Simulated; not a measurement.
A starting guess for Be3Al:

```yaml
crystal:
  lattice:
    - [3.44554, 0.00000, 0.00000]
    - [0.00000, 3.44554, 0.00000]
    - [0.00000, 0.00000, 3.44554]
  atoms:
    - { symbol: Be, position: [0.00000, 0.50000, 0.50000] }
    - { symbol: Be, position: [0.50000, 0.50000, 0.00000] }
    - { symbol: Be, position: [0.50000, 0.00000, 0.50000] }
    - { symbol: Al, position: [0.00000, 0.00000, 0.00000] }
```

Question: What pressure does plane-wave PAW PBEsol find here?

Answer: 2.0 GPa.

Question: Cell and atoms are relaxed under the start's symmetry. What changes?

Answer: The volume grows by 1.8 % and the energy changes by -1 meV/atom; space group Pm-3m. Structure at the end of this first relaxation, on a 10×10×10 k-mesh:
```yaml
crystal:
  lattice:
    - [3.46649, 0.00000, 0.00000]
    - [0.00000, 3.46649, 0.00000]
    - [0.00000, 0.00000, 3.46649]
  atoms:
    - { symbol: Be, position: [0.00000, 0.50000, 0.50000] }
    - { symbol: Be, position: [0.50000, 0.50000, 0.00000] }
    - { symbol: Be, position: [0.50000, 0.00000, 0.50000] }
    - { symbol: Al, position: [0.00000, 0.00000, 0.00000] }
```

The cell is a constructed one: a structure type filled with these elements; neither database checked (COD, Materials Project) lists it. Its standing as an ambient phase is unchecked. The PBEsol relaxation kept the symmetry of its start; whether a distortion lowers the energy is not shown.

Potentials: the earlier of the program's two PAW sets. The files were generated under PBE; for other functionals the program regenerates the frozen cores, and for LDA and PBEsol the local potential too.
